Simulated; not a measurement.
FeBiO3 (cubic perovskite, Pm-3m), DFT-PBE with PAW potentials, all energies at zero smearing, with the estimated change up to a 700 eV cutoff added, with one set of potentials and settings (totals compare only within such a set). Cell of 5 atoms (1 Fe, 3 O, 1 Bi): -18577.146 eV.

```json
[
 {"element": "Fe", "reference phase": "Im-3m, 1 atoms in the cell, spin-polarised", "E (eV/atom)": "-4480.4888"},
 {"element": "O", "reference phase": "C2/m, 4 atoms in the cell, spin-polarised", "E (eV/atom)": "-565.0000"},
 {"element": "Bi", "reference phase": "R-3m, 2 atoms in the cell", "E (eV/atom)": "-12396.5536"}
]
```

Formation energy per atom, worked out: (-18577.146 − 1×(-4480.4888) − 3×(-565.0000) − 1×(-12396.5536))/5 = -1.021 eV/atom (-98 kJ per mol of atoms), at 0 K, without zero-point energy or fitted corrections.

The workflow started from an entry of the Crystallography Open Database (COD); the relaxed space group is not among those it files for this formula. It is not the phase usual at ambient conditions (space group No. 161). Symmetry was held in the PBE relaxation; its stability against distortions is not shown here. Spin order of the final state: ferromagnetic, chosen from 4 collinear starts compared on coarse meshes (ties went to the first, and starts can fall back to one state), not a proven ground state. No Hubbard U is applied. The references are the lowest solids computed at this level, not always the standard phases (solids in place of the gases). Scalar-relativistic: spin–orbit coupling is off unless named, which matters more the heavier the elements.

Potentials: the later of the program's two PAW sets.
